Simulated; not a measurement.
A run. Input:

Input:
```yaml
crystal:
  lattice:
    - [4.1415313676, 0.0, 0.0]
    - [-2.0707656838, 3.5866713749, 0.0]
    - [0.0, 0.0, 5.469018482]
  atoms:
    - { symbol: Sn, position: [0.6666666667, 0.3333333333, 0.75] }
    - { symbol: Sn, position: [0.3333333333, 0.6666666667, 0.25] }
    - { symbol: Pt, position: [0.0, 0.0, 0.5] }
    - { symbol: Pt, position: [0.0, 0.0, 0.0] }
kpoints:
  mp_grid: { grid: [11, 11, 8] }
hamiltonian:
  xc: r2scan
  pseudopotentials: { kind: paw }
scf:
  occupations: { method: gaussian, width: 0.1 }
relax:
  f_tol: 0.01
  max_steps: 60
  cell: { stress_tol: 0.008 }
output: { eigenvalues: true }
```

Output (shortened):

```
Pseudopotential: Sn, paw, valence charge 14
Pseudopotential: Pt, paw, valence charge 18
Functional definition: r2SCAN
Crystal: 4 atoms, lattice volume = 81.239 Å³
Basis set: ecut = 500 eV, 2053 PW (Γ), exchange–correlation on 128×128×160 points (64 copies of the dense FFT grid, shifted against one another)
Bands: 39, of which v1, the nominal top of the filled ones, is band 32 counted from 1 (31 counted from 0)
Symmetry: 24 space group operations
Space group: P63/mmc (ITA 194), of the structure as read, at distance tolerance 4.3e-5 Å
k-points: 80 of 968
SCF iter   1: F=—  HF=-37153.279030 eV  |F-HF|=—  |Δ(HF+E_count)|=         —  Δρ=1.06e-2  dr2=1.14e-1  dr2_τ=4.44e-2  ethr=1.77e-3  ⟨swp⟩=6.6  Hψ=12553  notcnv=0  defer=13
preconditioner: auto → LDOS
SCF iter   2: F=—  HF=-37153.295638 eV  |F-HF|=—  |Δ(HF+E_count)|=   1.66e-2  Δρ=7.58e-3  dr2=5.04e-2  dr2_τ=1.39e-2  ethr=1.78e-4  ⟨swp⟩=2.2  Hψ=5548  notcnv=0  defer=143
SCF iter   3: F=—  HF=-37153.284828 eV  |F-HF|=—  |Δ(HF+E_count)|=   1.08e-2  Δρ=9.94e-4  dr2=1.07e-3  dr2_τ=1.33e-4  ethr=7.88e-5  ⟨swp⟩=2.8  Hψ=5464  notcnv=0  defer=143
SCF iter   4: F=—  HF=-37153.284725 eV  |F-HF|=—  |Δ(HF+E_count)|=   1.04e-4  Δρ=1.15e-4  dr2=8.47e-6  dr2_τ=5.63e-7  ethr=1.66e-6  ⟨swp⟩=2.0  Hψ=3892  notcnv=0  defer=143
SCF iter   5: F=—  HF=-37153.284731 eV  |F-HF|=—  |Δ(HF+E_count)|=   6.53e-6  Δρ=2.30e-5  dr2=4.35e-7  dr2_τ=3.49e-8  ethr=1.32e-8  ⟨swp⟩=2.5  Hψ=5224  notcnv=0  defer=143
SCF iter   6: F=-37153.284731 eV  HF=-37153.284731 eV  |F-HF|=1.79e-8  |Δ(HF+E_count)|=   2.35e-8  Δρ=4.90e-6  dr2=1.12e-8  dr2_τ=1.01e-9  ethr=1.56e-10  ⟨swp⟩=10.0  Hψ=15039  notcnv=0
SCF 1 converged in 6 iterations: F = -37153.284731 eV  dr2 = 1.12e-8
relax step   1: F+E_penalty+E_count = -37153.28473125 eV  Δ(F+E_penalty+E_count) = +0.000e0 eV  max|allowed force component| = 9.252e-18 eV/Å  Δτ_max = 0.0000 Å  P = -0.059 GPa  Ω = 81.239 Å³  (6 SCF iters, dr2 threshold 1.00e-7 eV, accepted)
Crystal: 4 atoms, lattice volume = 81.110 Å³
Basis set: ecut = 500 eV, 2055 PW (Γ), exchange–correlation on 128×128×160 points (64 copies of the dense FFT grid, shifted against one another)
iter 1 solved again at ethr=3.80e-7 eV; its pass at ethr=3.10e-3 eV (dr2=2.43e-4 eV) is discarded
SCF iter   1: F=—  HF=-37153.282656 eV  |F-HF|=—  |Δ(HF+E_count)|=         —  Δρ=5.23e-4  dr2=2.79e-4  dr2_τ=2.42e-3  ethr=3.80e-7  ⟨swp⟩=3.0  Hψ=15374  notcnv=0
preconditioner: auto → LDOS
SCF iter   2: F=—  HF=-37153.284631 eV  |F-HF|=—  |Δ(HF+E_count)|=   1.98e-3  Δρ=4.10e-4  dr2=1.79e-4  dr2_τ=2.65e-5  ethr=3.80e-7  ⟨swp⟩=2.1  Hψ=5527  notcnv=0
SCF iter   3: F=—  HF=-37153.284593 eV  |F-HF|=—  |Δ(HF+E_count)|=   3.79e-5  Δρ=9.01e-5  dr2=4.95e-6  dr2_τ=4.38e-7  ethr=2.80e-7  ⟨swp⟩=2.0  Hψ=4001  notcnv=0
SCF iter   4: F=—  HF=-37153.284595 eV  |F-HF|=—  |Δ(HF+E_count)|=   1.89e-6  Δρ=2.26e-5  dr2=3.21e-7  dr2_τ=7.02e-8  ethr=7.73e-9  ⟨swp⟩=2.1  Hψ=4363  notcnv=0
SCF iter   5: F=-37153.284595 eV  HF=-37153.284595 eV  |F-HF|=2.04e-8  |Δ(HF+E_count)|=   2.29e-7  Δρ=1.00e-5  dr2=6.60e-8  dr2_τ=4.09e-9  ethr=2.96e-10  ⟨swp⟩=6.0  Hψ=13366  notcnv=0
SCF 2 converged in 5 iterations: F = -37153.284595 eV  dr2 = 6.60e-8
relax step   2: F+E_penalty+E_count = -37153.28459519 eV  Δ(F+E_penalty+E_count) = +1.361e-4 eV  max|allowed force component| = 8.095e-18 eV/Å  Δτ_max = 0.0000 Å  P = +0.070 GPa  Ω = 81.110 Å³  energy of the carried Pulay correction = +1.997e-5 eV  (5 SCF …
Crystal: 4 atoms, lattice volume = 81.181 Å³
iter 1 solved again at ethr=9.30e-8 eV; its pass at ethr=3.10e-3 eV (dr2=5.95e-5 eV) is discarded
SCF iter   1: F=—  HF=-37153.284350 eV  |F-HF|=—  |Δ(HF+E_count)|=         —  Δρ=2.92e-4  dr2=8.45e-5  dr2_τ=7.66e-4  ethr=9.30e-8  ⟨swp⟩=3.0  Hψ=15005  notcnv=0
preconditioner: auto → LDOS
SCF iter   2: F=—  HF=-37153.284986 eV  |F-HF|=—  |Δ(HF+E_count)|=   6.36e-4  Δρ=2.25e-4  dr2=5.31e-5  dr2_τ=7.98e-6  ethr=9.30e-8  ⟨swp⟩=2.2  Hψ=5541  notcnv=0
SCF iter   3: F=—  HF=-37153.284974 eV  |F-HF|=—  |Δ(HF+E_count)|=   1.23e-5  Δρ=5.06e-5  dr2=1.56e-6  dr2_τ=1.40e-7  ethr=8.30e-8  ⟨swp⟩=2.0  Hψ=4007  notcnv=0
SCF iter   4: F=—  HF=-37153.284974 eV  |F-HF|=—  |Δ(HF+E_count)|=   7.27e-7  Δρ=1.23e-5  dr2=9.50e-8  dr2_τ=1.85e-8  ethr=2.43e-9  ⟨swp⟩=2.0  Hψ=4213  notcnv=0
SCF iter   5: F=—  HF=-37153.284974 eV  |F-HF|=—  |Δ(HF+E_count)|=   7.56e-8  Δρ=5.37e-6  dr2=1.88e-8  dr2_τ=1.22e-9  ethr=1.48e-10  ⟨swp⟩=2.0  Hψ=5399  notcnv=0
SCF iter   6: F=—  HF=-37153.284974 eV  |F-HF|=—  |Δ(HF+E_count)|=  8.15e-10  Δρ=9.50e-7  dr2=7.49e-10  dr2_τ=1.47e-11  ethr=2.93e-11  ⟨swp⟩=2.2  Hψ=4867  notcnv=0
SCF iter   7: F=—  HF=-37153.284974 eV  |F-HF|=—  |Δ(HF+E_count)|=  5.82e-11  Δρ=2.10e-7  dr2=3.05e-11  dr2_τ=2.11e-12  ethr=1.17e-12  ⟨swp⟩=2.0  Hψ=5033  notcnv=0
SCF iter   8: F=—  HF=-37153.284974 eV  |F-HF|=—  |Δ(HF+E_count)|=  1.46e-11  Δρ=4.12e-8  dr2=1.14e-12  dr2_τ=4.21e-14  ethr=1.00e-12  ⟨swp⟩=1.0  Hψ=3120  notcnv=0
SCF iter   9: F=-37153.284974 eV  HF=-37153.284974 eV  |F-HF|=7.28e-12  |Δ(HF+E_count)|=    0.00e0  Δρ=8.06e-9  dr2=4.98e-14  dr2_τ=4.56e-15  ethr=1.00e-12  ⟨swp⟩=5.0  Hψ=11544  notcnv=0
SCF 3 converged in 9 iterations: F = -37153.284974 eV  dr2 = 4.98e-14
relax step   3: F+E_penalty+E_count = -37153.28497441 eV  Δ(F+E_penalty+E_count) = -2.432e-4 eV  max|allowed force component| = 1.850e-17 eV/Å  Δτ_max = 0.0000 Å  P = -0.002 GPa  Ω = 81.181 Å³  energy of the carried Pulay correction = +8.965e-6 eV  (9 SCF iters, accepted)
Crystal: 4 atoms, lattice volume = 81.181 Å³
iter 1 solved again at ethr=1.29e-8 eV; its pass at ethr=3.10e-3 eV (dr2=8.29e-6 eV) is discarded
SCF iter   1: F=—  HF=-37153.284951 eV  |F-HF|=—  |Δ(HF+E_count)|=         —  Δρ=5.32e-5  dr2=4.06e-8  dr2_τ=1.14e-8  ethr=1.29e-8  ⟨swp⟩=4.0  Hψ=22502  notcnv=0
preconditioner: auto → LDOS
SCF iter   2: F=—  HF=-37153.284967 eV  |F-HF|=—  |Δ(HF+E_count)|=   1.63e-5  Δρ=7.65e-7  dr2=2.40e-10  dr2_τ=3.35e-11  ethr=6.34e-11  ⟨swp⟩=2.0  Hψ=4237  notcnv=0
SCF iter   3: F=—  HF=-37153.284967 eV  |F-HF|=—  |Δ(HF+E_count)|=  4.00e-10  Δρ=2.51e-7  dr2=4.50e-11  dr2_τ=1.05e-11  ethr=1.00e-12  ⟨swp⟩=2.1  Hψ=4388  notcnv=0
SCF iter   4: F=—  HF=-37153.284967 eV  |F-HF|=—  |Δ(HF+E_count)|=    0.00e0  Δρ=5.61e-8  dr2=2.39e-12  dr2_τ=8.49e-13  ethr=1.00e-12  ⟨swp⟩=1.0  Hψ=3120  notcnv=0
SCF iter   5: F=-37153.284967 eV  HF=-37153.284967 eV  |F-HF|=1.46e-11  |Δ(HF+E_count)|=  7.28e-12  Δρ=1.06e-8  dr2=6.28e-14  dr2_τ=4.54e-14  ethr=1.00e-12  ⟨swp⟩=5.9  Hψ=13106  notcnv=0
SCF 4 converged in 5 iterations: F = -37153.284967 eV  dr2 = 6.28e-14
relax step   4: F+E_penalty+E_count = -37153.28496692 eV  Δ(F+E_penalty+E_count) = +7.489e-6 eV  max|allowed force component| = 1.850e-17 eV/Å  Δτ_max = 0.0000 Å  P = -0.002 GPa  Ω = 81.181 Å³  stress off target by 3.64e-3 GPa  SCF on the basis re-selected at …
basis re-selected at this cell: Δ(F+E_penalty+E_count) = +7.489e-6 eV, ΔP =  0.000 GPa vs the last step
the relaxation is at rest under the 24 symmetry operations that the run kept from its start: a minimum is not shown …
SCF converged after 5 iterations
Stability not checked: this state was not tested for a lower state beside it, because too few of the mixer's solves of this state at the end of the SCF gave a …
Free energy (F): -37153.284967 eV
Harris-Foulkes:  -37153.284967 eV  (|F-HF|=1.46e-11)
Internal energy: -37153.277753 eV  (E = F + TS)
E sigma→0 (E₀):  -37153.281360 eV
Entropy (-TS):   -0.007214 eV (-1.803 meV/atom)
Fermi energy:    15.877498 eV
--- Per-component energies (eV) ---
  E_band       = -610.466496
  E_kinetic    = 1654.331982
  E_local      = -5543.207163  (includes V_loc(G=0)·N_el)
  E_nonlocal   = 338.668016
  E_hartree    = 2552.403770
  E_xc         = -1250.329719
  E_vxc        = -886.788043  (∫ρ·V_xc dr)
  E_paw        = -27285.900215  (= ΣΔE_a)
  E_vpaw       = -1335.455506  (= ΣTr[D̂ρ^β])
  E_aug_tail   = 0.000306  (compensation charges beyond the density's cutoff)
  E_vtau       = 57.176372  (kinetic-family band-sum trace: ∫τ·v_τ [+ j·A + Jᵃ·Aᵃ] dr)
  E_ewald      = -7620.252383
  E_core_change = 1.007651  (= ΣΔE_core)
  E_smearing   = -0.007214  (= −TS)
  E_closure    =  0.000000  (closes the sum)
  Σ components = -37153.284967   (vs F -37153.284967, Δ=0.00e0)
  [band-id]    e_kinetic+e_local+e_nonlocal+2·e_hartree+e_vxc+e_vpaw+e_augmentation_tail+e_vtau = -610.466495   (vs E_band -610.466496, Δ=7.50e-7)
--- Forces (eV/Å), atoms counted from 1 ---
  atom   1  Sn     0.00000000     0.00000000     0.00000000
  atom   2  Sn     0.00000000     0.00000000     0.00000000
  atom   3  Pt     0.00000000     0.00000000     0.00000000
  atom   4  Pt     0.00000000     0.00000000     0.00000000
  max |Σ_I F_I| component: 0.0 eV/Å
--- Stress (GPa, compression-positive) ---
       -0.001770       0.000000       0.000000
        0.000000      -0.001770       0.000000
        0.000000       0.000000      -0.003641
  P = ⅓ Tr σ = -0.0024 GPa (-0.024 kbar)
--- Band table (eV; the first three rows and the last of 80) ---
  k-point 0: bands = ["-84.8914", "-84.8759", "-38.7651", "-38.5040", "-38.5040", "-38.4731", "-38.4731", "-38.4514", "-6.4834", "-6.4834", "-6.4284", "-6.4284", "-6.4264", "-6.4109", "-6.4109", "-6.4105", "-6.3878", "-6.3878", "4.1647", "9.3323", "9.4863", …
  k-point 1: bands = ["-84.8908", "-84.8765", "-38.7533", "-38.5028", "-38.5028", "-38.4743", "-38.4743", "-38.4635", "-6.4807", "-6.4807", "-6.4292", "-6.4292", "-6.4257", "-6.4110", "-6.4107", "-6.4107", "-6.3900", "-6.3900", "4.2598", "8.3199", "10.1806", …
  k-point 2: bands = ["-84.8891", "-84.8781", "-38.7198", "-38.4995", "-38.4995", "-38.4980", "-38.4776", "-38.4776", "-6.4729", "-6.4729", "-6.4322", "-6.4322", "-6.4236", "-6.4124", "-6.4102", "-6.4102", "-6.3957", "-6.3957", "4.5420", "7.3060", "10.5150", …
  k-point 79: bands = ["-84.8836", "-84.8836", "-38.6093", "-38.6093", "-38.4907", "-38.4907", "-38.4899", "-38.4899", "-6.4556", "-6.4556", "-6.4420", "-6.4420", "-6.4096", "-6.4096", "-6.4032", "-6.4032", "-6.3846", "-6.3846", "7.5773", "7.5773", "10.3560", …
--- Relaxed structure (3 steps of the walk, 2 accepted, 1 SCFs on fresh bases) ---
  F+E_penalty+E_count = -37153.28496692 eV   max|allowed force component| = 1.850e-17 eV/Å   (the final SCF, on the basis selected at the relaxed cell)
  cell:  # Å, volume = 81.1811 Å³
    - [4.136902928934037, 0.0, 0.0]
    - [-2.0684514644670187, 3.5826630294471267, 0.0]
    - [0.0, 0.0, 5.477390635507649]
  atoms:
    - { symbol: Sn, position: [0.6666666666666666, 0.3333333333333333, 0.7500000000000001] }
    - { symbol: Sn, position: [0.3333333333333333, 0.6666666666666666, 0.25] }
    - { symbol: Pt, position: [0.0, 0.0, 0.5] }
    - { symbol: Pt, position: [0.0, 0.0, -5.373424658790024e-40] }
```

Cost: roughly 2.5 core-minutes on shared cores.

Space group P6_3/mmc (NiAs type). The workflow started from a Materials Project entry (that database holds measured and hypothetical structures alike); the Crystallography Open Database files this formula in space group No. 194, but the cells were not matched. Its standing as an ambient phase is unchecked. The cell was relaxed with r²SCAN under the symmetry of its start; whether a distortion lowers the energy is not shown. The run is not spin-polarised. Spin–orbit coupling is left out wherever it is not named.

Potentials: the later of the program's two PAW sets.

The program is a plane-wave DFT code.
